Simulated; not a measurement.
Nb2H2NO2:
```
CELL_PARAMETERS angstrom
      2.93075     0.00000     0.00000
     -1.46537     2.53810     0.00000
      0.00000     0.00000    42.00000
ATOMIC_POSITIONS crystal
  H  0.33333 0.66667 0.40950
  O  0.33333 0.66667 0.43257
  Nb 0.66667 0.33333 0.46676
  N  0.00000 0.00000 0.50000
  Nb 0.33333 0.66667 0.53324
  O  0.66667 0.33333 0.56743
  H  0.66667 0.33333 0.59050
```
The layer is periodic in x and y and isolated along z.

Relaxed with r²SCAN+D4.

Q: All from the unnamed program at the r²SCAN+D4 level (PAW), unless another level is named. Give the electronic character.

A: metallic.

Q: Predict the work function.

A: 2.13 eV.

Space group P-3m1 (M2XT2 MXene (fcc sites)-type). The layer was typed in or built on a layer type; whether it exists free-standing was not checked. Symmetry was held in the r²SCAN+D4 relaxation; whether a distortion lowers the energy is not shown. The workflow began spin-polarised and lost its moments. Scalar-relativistic: spin–orbit coupling is off unless named, which matters more the heavier the elements.

Potentials: the later of the program's two PAW sets.
